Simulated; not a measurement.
These are results of DFT PBE, scalar-relativistic, plane waves, PAW, not measurements. All cells share a 420 eV cutoff and Γ-centred k meshes spaced at most about 0.3 Å⁻¹ (about 0.25 or finer for metals, 2π included). Collinear spin in cells that started with moments and kept them past the coarse steps, no spin elsewhere.

Each of these unrelaxed guesses is relaxed in cell and atoms within its symmetry. A guess keeps its type if space group and coordination stay and the shape of the cell changes little (axis ratios within about 15 %, angles within 6°); the volume may change.

1. CaH8

```cif
data_structure
_symmetry_space_group_name_H-M 'C2/m'
_symmetry_Int_Tables_number 12
_cell_length_a 5.4673
_cell_length_b 5.8379
_cell_length_c 3.2377
_cell_angle_alpha 90.000
_cell_angle_beta 97.924
_cell_angle_gamma 90.000
_cell_volume 102.35
loop_
_atom_site_label
_atom_site_type_symbol
_atom_site_symmetry_multiplicity
_atom_site_Wyckoff_symbol
_atom_site_fract_x
_atom_site_fract_y
_atom_site_fract_z
_atom_site_occupancy
Ca1 Ca 2 b 0.50000 0.00000 0.00000 1
H1 H 4 f 0.25000 0.25000 0.50000 1
H2 H 8 j 0.55473 0.12471 0.22022 1
H3 H 4 i 0.17115 0.00000 0.26012 1
```

2. Al3In2As5

```cif
data_structure
_symmetry_space_group_name_H-M 'I-4m2'
_symmetry_Int_Tables_number 119
_cell_length_a 3.9460
_cell_length_b 3.9460
_cell_length_c 27.9021
_cell_angle_alpha 90.000
_cell_angle_beta 90.000
_cell_angle_gamma 90.000
_cell_volume 434.45
loop_
_atom_site_label
_atom_site_type_symbol
_atom_site_symmetry_multiplicity
_atom_site_Wyckoff_symbol
_atom_site_fract_x
_atom_site_fract_y
_atom_site_fract_z
_atom_site_occupancy
Al1 Al 4 e 0.50000 0.50000 0.40000 1
Al2 Al 2 b 0.50000 0.50000 0.00000 1
In1 In 4 e 0.50000 0.50000 0.20000 1
As1 As 2 d 0.50000 0.00000 0.25000 1
As2 As 4 f 0.00000 0.50000 0.35000 1
As3 As 4 f 0.50000 0.00000 0.45000 1
```

3. Rb2Ti (collinear spin from parallel moments)

```cif
data_structure
_symmetry_space_group_name_H-M 'P-3m1'
_symmetry_Int_Tables_number 164
_cell_length_a 7.0923
_cell_length_b 7.0923
_cell_length_c 4.3431
_cell_angle_alpha 90.000
_cell_angle_beta 90.000
_cell_angle_gamma 120.000
_cell_volume 189.19
loop_
_atom_site_label
_atom_site_type_symbol
_atom_site_symmetry_multiplicity
_atom_site_Wyckoff_symbol
_atom_site_fract_x
_atom_site_fract_y
_atom_site_fract_z
_atom_site_occupancy
Rb1 Rb 2 d 0.66667 0.33333 0.66667 1
Ti1 Ti 1 a 0.00000 0.00000 0.00000 1
```

4. CdSeO3

```cif
data_structure
_symmetry_space_group_name_H-M 'R3m:H'
_symmetry_Int_Tables_number 160
_cell_length_a 5.6781
_cell_length_b 5.6781
_cell_length_c 6.9811
_cell_angle_alpha 90.000
_cell_angle_beta 90.000
_cell_angle_gamma 120.000
_cell_volume 194.92
loop_
_atom_site_label
_atom_site_type_symbol
_atom_site_symmetry_multiplicity
_atom_site_Wyckoff_symbol
_atom_site_fract_x
_atom_site_fract_y
_atom_site_fract_z
_atom_site_occupancy
Cd1 Cd 3 a 0.33333 0.66667 0.18067 1
Se1 Se 3 a 0.00000 0.00000 0.00000 1
O1 O 9 b 0.17003 0.34007 0.32157 1
```

Question: Which keep their type?

Answer: Guesses 2 and 3 keep their type.

```
guess  kept  start group  end group  V start (Å³/atom)  V end  b/a and c/a, end over start  nearest neighbours start  nearest neighbours end
    1    no         C2/m       C2/m                5.7    7.5                   0.64, 1.41             Ca 4, H 1/2/4               Ca 6, H 2
    2   yes        I-4m2      I-4m2               21.7   25.8                   1.00, 1.00          Al 4, As 4, In 4        Al 4, As 4, In 4
    3   yes        P-3m1      P-3m1               63.1   48.9                   1.00, 0.87                Rb 8, Ti 8              Rb 8, Ti 8
    4    no          R3m        R3m               13.0   19.2                   1.00, 1.23          Cd 6, O 2, Se 12         Cd 6, O 1, Se 3
```

Neighbours count within 15 % of an atom's shortest distance; end groups are read at 0.02 Å (0.05 Å in metals).

No dispersion correction is applied, so the spacing and binding between layers, chains or molecules are poorly described (CaH8 C2/m). The magnetic state reached may not be the lowest. Cells relaxed within their symmetry can be saddle points.

In counts of neighbours, a slash parts the counts of unlike sites.

Run times: 4 of the runs behind this (PBE cell relaxation; inputs of 3 to 10 atoms) needed 52 s to 9.4 min of wall time each, on 1 to 4 threads of various AMD EPYC and Intel Xeon processors. Launch command of the longest: `dft run input.yaml --threads 4 --pin off --max-ram 8192MiB --backend cpu --events-out ev --progress --plain --runs-dir out`. The hosts were shared, and the program was a development build.
